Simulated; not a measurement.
Consider the following.

BiCl3:
```cif
data_Bi4Cl12
_chemical_formula_sum 'Bi4 Cl12'
_space_group_name_H-M_alt 'P 1'
_space_group_IT_number 1
_cell_length_a 7.60077
_cell_length_b 8.87201
_cell_length_c 6.31433
_cell_angle_alpha 90.000
_cell_angle_beta 90.000
_cell_angle_gamma 90.000
loop_
_space_group_symop_operation_xyz
  'x, y, z'
loop_
_atom_site_label
_atom_site_type_symbol
_atom_site_fract_x
_atom_site_fract_y
_atom_site_fract_z
_atom_site_occupancy
Bi1 Bi 0.56461 0.75000 0.51278 1
Bi2 Bi 0.43539 0.25000 0.48722 1
Bi3 Bi 0.93539 0.25000 0.01278 1
Bi4 Bi 0.06461 0.75000 0.98722 1
Cl1 Cl 0.32548 0.93779 0.64234 1
Cl2 Cl 0.67452 0.06221 0.35766 1
Cl3 Cl 0.17452 0.06221 0.14234 1
Cl4 Cl 0.82548 0.93779 0.85766 1
Cl5 Cl 0.82548 0.56221 0.85766 1
Cl6 Cl 0.17452 0.43779 0.14234 1
Cl7 Cl 0.67452 0.43779 0.35766 1
Cl8 Cl 0.32548 0.56221 0.64234 1
Cl9 Cl 0.04891 0.25000 0.63945 1
Cl10 Cl 0.95109 0.75000 0.36055 1
Cl11 Cl 0.45109 0.75000 0.13945 1
Cl12 Cl 0.54891 0.25000 0.86055 1
```

This is the r²SCAN+D4-relaxed structure.

Task: All from r²SCAN+D4 in a plane-wave PAW code, unless another level is named. Give the Bader charges.

Result: Bi +1.76, Cl -0.60 to -0.57 e.

Space group Pnma. The workflow started from a Materials Project entry (that database holds measured and hypothetical structures alike); the Crystallography Open Database copy checked does not list it. COD files the formula under space group No. 33, a subgroup of Pnma. Whether this cell is the stable phase at ambient conditions was not checked. The cell was relaxed with r²SCAN+D4 under the symmetry of its start; its stability against distortions is not shown here. Spin–orbit coupling is left out wherever it is not named.

Potentials: the later of the program's two PAW sets.
